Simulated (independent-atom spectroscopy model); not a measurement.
**X-ray reflectivity of TiN / PbS / Au / WO₃ / InP**

Calculated: specular X-ray reflectivity by Parratt recursion with Névot-Croce roughness and Henke factors; no beam divergence or background; θ is the grazing angle of incidence, not 2θ. Photon energy 17479.3 eV; layers from the top.

| layer | density (g/cm³) | thickness (nm) | roughness of its top (nm) |
| --- | --- | --- | --- |
| TiN | 4.6 | 23.3 | 0.85 |
| PbS | 6.71 | 11.6 | 0.66 |
| Au | 18.6 | 37.2 | 1 |
| WO₃ | 6.16 | 3.73 | 0.34 |
| InP | 4.81 | substrate | 0.58 |

(θ (°), log₁₀ R): (0.060, -0.01), (0.070, -0.01), (0.080, -0.01), (0.090, -0.01), (0.100, -0.01), (0.110, -0.02), (0.120, -0.02), (0.130, -0.04), (0.140, -0.08), (0.150, -0.71), (0.160, -0.39), (0.170, -0.42), (0.180, -1.16), (0.190, -0.64), (0.200, -0.49), (0.210, -0.68), (0.220, -0.62), (0.230, -0.45), (0.240, -0.50), (0.250, -0.77), (0.260, -0.99), (0.270, -1.02), (0.280, -1.16), (0.290, -1.49), (0.300, -2.13), (0.310, -1.94), (0.320, -1.63), (0.330, -1.83), (0.340, -2.14), (0.350, -2.30), (0.360, -2.20), (0.370, -2.27), (0.380, -2.22), (0.390, -2.15), (0.400, -2.67), (0.410, -3.45), (0.420, -3.34), (0.430, -2.53), (0.440, -2.55), (0.450, -3.58)

The reflectivity stays below one half from 0.15° on. Away from its ends the grid shows 7 minima deeper than 0.02 in log₁₀ R, and log₁₀ R is -3.6 at 0.45°. Above the critical angle this step would barely resolve the fastest fringes.
